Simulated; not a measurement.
Is this TaAl2N3 stable against decomposition?

Theory: DFT PBE, scalar-relativistic, plane waves, PAW. Settings: cutoff 420 eV, Γ-centred meshes spaced at most about 0.3 Å⁻¹, and about 0.25 Å⁻¹ or finer for metals (2π included), Gaussian smearing. No spin polarisation.

Energies over the elements count from the elements' standard structures at the same level (N₂ as a molecule), with no fitted energy shifts.

Temperature and zero-point effects are left out. Spin–orbit coupling, which can matter for Ta, is left out.

The competitors are the elements and 11 reference phases of this chemical system (from databases or known types, among them AlN, Ta2Al, Ta2N, Ta3N, Ta3N5, Ta4N3, Ta4N5, Ta5Al3), relaxed at the same level; other known phases may be missing.

The candidate was reached from: Ta and Al ordered on rock salt sites.

```
CELL_PARAMETERS angstrom
2.89794 0.00000 0.00000
-1.44897 2.50969 0.00000
0.00000 0.00000 7.61612
ATOMIC_POSITIONS crystal
Ta 0.00000 0.00000 0.50000
Al 0.66667 0.33333 0.15455
Al 0.33333 0.66667 0.84545
N 0.66667 0.33333 0.69660
N 0.00000 0.00000 0.00000
N 0.33333 0.66667 0.30340
```

Problem. Where does it stand against these competitors?

Solution. Not stable. Its formation energy is -1.056 eV/atom. The lowest competing mixture at this composition is this:

| phase | space group | source | share of atoms | ΔE_f (eV/atom) |
| --- | --- | --- | --- | --- |
| AlN | P6_3mc (No. 186) | COD | 0.6667 | -1.368 |
| TaN | P-62m (No. 189) | Materials Project | 0.3333 | -1.164 |

The mixture lies at -1.300 eV/atom, and the candidate lies 0.24 eV/atom above it. The candidate matches no cell in the subsets of the Crystallography Open Database and the Materials Project at hand. A phase this far over the hull is unlikely to be made.
